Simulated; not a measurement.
The cell whose phonons are given is a generated cell of Sn: the first start was made by placing the elements on the sites of a structure type, and the end was not matched to a known phase here, so it may be hypothetical. Known forms of Sn include space group No. 141, 227.

Phonons of a relaxed structure of Sn by density-functional perturbation theory (low response-accuracy setting, no LO–TO term) at Γ and zone-boundary points with q components 0 or ½ of the primitive reciprocal vectors. Level of theory: PBE (plane waves to 420 eV, PAW, scalar-relativistic). Γ-centred k-mesh 12×12×6, Fermi–Dirac smearing 0.05 eV. The values are rounded to 5 cm⁻¹; in metals and narrow-gap cells they move by 10 % and more with mesh and smearing.

```xyz
4
Lattice="4.6918 0.0000 0.0000 -2.3459 4.0632 0.0000 0.0000 0.0000 7.7141" Properties=species:S:1:pos:R:3 pbc="T T T"
Sn     0.0000     2.7088     0.4831
Sn     2.3459     1.3544     4.3401
Sn     2.3459     1.3544     7.2310
Sn     0.0000     2.7088     3.3740
```

Space group P6₃/mmc (No. 194), AFLOW prototype A_hP4_194_f (as in C).

```json
[
 {"q": "Γ", "wavenumbers (cm⁻¹; i marks imaginary)": "0 (×3), 30 (×2), 125, 150, 170 (×2), 180 (×3)"},
 {"q": "M (½, 0, 0)", "wavenumbers (cm⁻¹; i marks imaginary)": "30, 35, 50 (×2), 105, 120, 140, 150, 165, 170, 175 (×2)"},
 {"q": "A (0, 0, ½)", "wavenumbers (cm⁻¹; i marks imaginary)": "30 (×4), 80 (×2), 170 (×2), 175 (×4)"},
 {"q": "L (½, 0, ½)", "wavenumbers (cm⁻¹; i marks imaginary)": "35 (×2), 40 (×2), 125 (×2), 145 (×2), 170 (×4)"}
]
```

No instability shows at these points (nothing beyond 15i cm⁻¹, the threshold used here). Other wavevectors were not sampled, so this does not prove stability.

No spin polarisation in the result.
